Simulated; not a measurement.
Input:

MgO:
```cif
data_Mg4O4
_chemical_formula_sum 'Mg4 O4'
_space_group_name_H-M_alt 'Fm-3m'
_space_group_IT_number 225
_space_group_name_Hall '-F 4 2 3'
_cell_length_a 4.20181
_cell_length_b 4.20181
_cell_length_c 4.20181
_cell_angle_alpha 90.000
_cell_angle_beta 90.000
_cell_angle_gamma 90.000
loop_
_atom_site_label
_atom_site_type_symbol
_atom_site_symmetry_multiplicity
_atom_site_Wyckoff_symbol
_atom_site_fract_x
_atom_site_fract_y
_atom_site_fract_z
_atom_site_occupancy
Mg1 Mg 4 a 0.00000 0.00000 0.00000 1
O1 O 4 b 0.50000 0.50000 0.50000 1
```
(The calculation used a cell of 2 atoms; values per cell refer to that cell.)

This is the HSE06-relaxed structure.

Task: All from DFT-HSE06 with PAW potentials, unless another level is named. Predict the band gap.

Result: 6.56 eV (direct).

Task: And the valence-band maximum?

Result: at Γ.

The HSE06 relaxation kept the symmetry of its start. It followed a PBEsol relaxation that began from a hypothetical cinnabar-type cell and ended in rock salt; the volume per formula unit moved by -17 % from that first cell, nearly all of it in the PBEsol step. The hybrid was solved on an 8×8×8 mesh and the path; its band edges are the extreme levels among these.

Potentials: the later of the program's two PAW sets.
